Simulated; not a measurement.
SnSe (zinc blende, F-43m) at seven volumes, the unnamed program at the HSE06 level (PAW), scaled uniformly. One row is withheld.

```
V (Å³/atom)  P (GPa)
-----------  -------
34.862          3.82
36.011             ?
37.160          1.09
38.310          0.00
39.459         -0.94
40.608         -1.75
41.758         -2.45
```

Q: Fit the shown pressures and predict the withheld one.

A: P = (3/2)B₀(x^(7/2) − x^(5/2))[1 + (3/4)(B′ − 4)(x − 1)] with x = (V₀/V)^(2/3). Least squares on the six rows gives V₀ = 38.310 Å³/atom, B₀ = 33.7 GPa, B′ = 3.92. At V = 36.011, x = 1.0421 and P = 2.35 GPa. The run itself gave 2.35 GPa.

The cell is a constructed one: a structure type filled with these elements; neither database checked (COD, Materials Project) lists it. It is not the phase usual at ambient conditions (space group No. 62). Symmetry was held in the HSE06 relaxation; its stability against distortions is not shown here. Scalar-relativistic: spin–orbit coupling is off unless named, which matters more the heavier the elements.

Potentials: the later of the program's two PAW sets.
